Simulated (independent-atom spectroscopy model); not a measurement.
## Photoelectron survey of PrNi

Material: PrNi, density 7.514 g/cm³ (from a cell in the Crystallography Open Database). Simulated without chemical shifts from Dirac-Slater cross sections, dipole angular factors and TPP-2M paths; analyser transmission is flat. The TPP-2M gap parameter is set to 0, which shortens the paths if the solid is an insulator. Listed are full shells bound by more than 14 eV, with kinetic energy above 150 eV and area above 1 % of the strongest (a doublet is listed only if both partners pass the cuts on binding and kinetic energy, and then whole if its stronger partner passes 1 %); Auger lines and the 2s levels of N, O and F are left out, and shallow levels are bands in real solids.

Input settings:

```yaml
task: "xps"
elements: ["Pr", "Ni"]
counts: [1, 1]
density: 7.514   # g/cm^3
photon_energy: 1486.7   # eV
source_analyser_angle: 90   # deg
valence_electrons: 19
tpp_gap_parameter: 0.0   # eV
```

Conditions: photon energy 1486.7 eV, 90° between source and analyser.

```tsv
binding energy (eV)	assignment	relative intensity
22.3	Pr 5p	4.9
37.4	Pr 5s	1.8
66.2	Ni 3p3/2	9.7
68.0	Ni 3p1/2	5.0
110.8	Ni 3s	6.3
115.1	Pr 4d	47.4
217.6	Pr 4p3/2	20.2
236.3	Pr 4p1/2	9.6
304.5	Pr 4s	8.2
852.7	Ni 2p3/2	51.7
870.0	Ni 2p1/2	26.1
928.8	Pr 3d5/2	100.0
948.3	Pr 3d3/2	66.7
1008.6	Ni 2s	17.2
```
